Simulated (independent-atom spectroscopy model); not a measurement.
**Angle-resolved photoemission from 0.98 nm La₂O₃ on Si**

Calculated: angle-resolved photoelectron peak ratio of a uniform film on a substrate, with effective attenuation lengths from TPP-2M inelastic mean free paths (nominal band gaps) corrected for elastic scattering by the single-scattering albedo, Dirac-Hartree-Slater cross sections, magic-angle geometry in the dipole approximation. Angles are from the surface normal. Film La₂O₃ (6.46 g/cm³) on Si (2.33 g/cm³), photon energy 1486.7 eV, peaks La 3d5/2 (film) and Si 2s (substrate).

Attenuation lengths: 1.09 nm for the film peak in the film, 1.96 nm for the substrate peak in the film and 2.75 nm in the substrate.

The ratio is R = R∞·[1 − exp(−d/(L_f cos θ))]/exp(−d/(L_s cos θ)), with L_f and L_s the first two lengths and R∞ = 5.467 the ratio of the bulk signals, which holds the third.

```csv
emission angle (°),film/substrate ratio
0,5.33
10,5.42
20,5.71
30,6.27
40,7.23
45,7.95
50,8.93
55,10.3
```
